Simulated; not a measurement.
MgF$_{2}$:
```yaml
crystal:
  lattice:
    - [4.55701, 0.00000, 0.00000]
    - [0.00000, 4.55701, 0.00000]
    - [0.00000, 0.00000, 3.01372]
  atoms:
    - { symbol: Mg, position: [0.50000, 0.50000, 0.50000] }
    - { symbol: Mg, position: [0.00000, 0.00000, 0.00000] }
    - { symbol: F, position: [0.69700, 0.69700, 0.00000] }
    - { symbol: F, position: [0.30300, 0.30300, 0.00000] }
    - { symbol: F, position: [0.80300, 0.19700, 0.50000] }
    - { symbol: F, position: [0.19700, 0.80300, 0.50000] }
```

Relaxed with LDA. Special points in fractions of this cell's reciprocal vectors: Γ (0.000, 0.000, 0.000); X (0.000, 0.500, 0.000); M (0.500, 0.500, 0.000); Z (0.000, 0.000, 0.500); R (0.000, 0.500, 0.500); A (0.500, 0.500, 0.500).

Q: List the band energies nearest the valence-band maximum at these points for DFT-LDA with PAW potentials.

A: In eV from the valence-band maximum; about four levels below and three above (degenerate sets whole), none deeper than 8.9 eV; points with the same levels are listed once.

```
k                    below                    above
-  -----------------------  -----------------------
Γ   -0.75 -0.33 -0.33 0.00         7.08 12.14 12.14
X  -1.03 -1.03 -0.41 -0.41    9.52 9.52 13.38 13.38
M  -1.01 -1.01 -0.84 -0.84  11.23 11.23 11.34 11.34
Z  -1.28 -1.28 -0.93 -0.93  11.84 11.84 14.82 14.82
R  -0.78 -0.78 -0.72 -0.72  12.70 12.70 13.49 13.49
A  -0.66 -0.66 -0.51 -0.51  13.14 13.14 13.41 13.41
```

Space group P4_2/mnm (rutile). The LDA relaxation kept the symmetry of its start.

Potentials: the earlier of the program's two PAW sets. The files were generated under PBE; for other functionals the program regenerates the frozen cores, and for LDA and PBEsol the local potential too.
